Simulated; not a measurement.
### Question
Each is relaxed and computed with plane-wave PAW r²SCAN. Which is the only metal?
A) GaN, I4mm (Ga on 2a, N on 2a)
B) ZnGaNO, Pna2_1 (Zn on 4a, Ga on 4a, O on 4a, N on 4a)
C) GaSb, P6_422 (Ga on 3c, Sb on 3d)
D) BeS, P6_422 (Be on 3c, S on 3d)

### Answer
C, GaSb, P6_422 (Ga on 3c, Sb on 3d). GaSb: metal; ZnGaNO: gap 1.69 eV; BeS: gap 3.17 eV (indirect); GaN: gap 0.75 eV (indirect). Typed or built starts, not in the databases checked: GaSb, P6_422 (Ga on 3c, Sb on 3d); ZnGaNO, Pna2_1 (Zn on 4a, Ga on 4a, O on 4a, N on 4a); BeS, P6_422 (Be on 3c, S on 3d). Not the usual ambient phase: GaSb, P6_422 (Ga on 3c, Sb on 3d); BeS, P6_422 (Be on 3c, S on 3d); GaN, I4mm (Ga on 2a, N on 2a). All cells were relaxed under the symmetry of their starts (and spin orders); stability against distortions was not tested throughout. Spin–orbit coupling is left out wherever it is not named.

Potentials: the earlier of the program's two PAW sets. The files were generated under PBE; for other functionals the program regenerates the frozen cores, and for LDA and PBEsol the local potential too.
